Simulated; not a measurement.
Co:
```xyz
2
Lattice="2.4559 0.0000 0.0000 -1.2280 2.1269 0.0000 0.0000 0.0000 3.9678" Properties=species:S:1:pos:R:3 pbc="T T T"
Co     0.0000     1.4179     2.9758
Co     1.2280     0.7090     0.9919
```
Starting moments (μB, in the order of the atoms Co Co): 1.6 1.6.

Relaxed with PBEsol. Special points in fractions of this cell's reciprocal vectors: Γ (0.000, 0.000, 0.000); M (0.500, 0.000, 0.000); K (0.333, 0.333, 0.000); A (0.000, 0.000, 0.500); L (0.500, 0.000, 0.500); H (0.333, 0.333, 0.500).

Problem. List the band energies nearest the Fermi level at these points for DFT-PBEsol with PAW potentials.

Solution. In eV from the Fermi level; about four levels below and three above (degenerate sets whole), none deeper than 8.9 eV; … stands for higher levels left out; points with the same levels are listed once.

| k | below | above |
|---|---|---|
| Γ ↑ | -1.92 -1.92 -0.71 -0.71 -0.23 | … |
| M ↑ | -2.21 -0.57 -0.46 -0.41 | 1.41 3.50 … |
| K ↑ | -1.92 -0.83 -0.83 -0.70 | 4.63 … |
| A ↑ | -1.05 -1.05 -1.05 -1.05 | … |
| L ↑ | -1.02 -1.02 -0.47 -0.47 | 1.58 1.58 … |
| H ↑ | -1.88 -1.88 -0.66 -0.66 | 5.89 5.89 … |
| Γ ↓ | -0.66 -0.66 -0.21 -0.21 -0.21 | 1.12 1.12 … |
| M ↓ | -2.00 -1.23 -1.13 -0.68 | 1.26 1.41 1.44 |
| K ↓ | -2.87 -1.50 -1.50 -0.36 | 0.96 0.96 1.14 |
| A ↓ | -1.13 -1.13 -1.13 -1.13 | 0.75 0.75 0.75 0.75 |
| L ↓ | -2.58 -2.58 -0.09 -0.09 | 0.22 0.22 1.37 1.37 |
| H ↓ | -1.88 -1.88 -0.22 -0.22 | 1.15 1.15 6.58 6.58 |

Space group P6_3/mmc (hcp (Mg type)). The PBEsol relaxation kept the symmetry of its start. The final state is ferromagnetic, chosen from 5 collinear starts compared on coarse meshes (ties went to the first, and starts can fall back to one state), not a proven ground state. Textbook magnetic order: ferromagnetic.

Potentials: the earlier of the program's two PAW sets. The files were generated under PBE; for other functionals the program regenerates the frozen cores, and for LDA and PBEsol the local potential too.
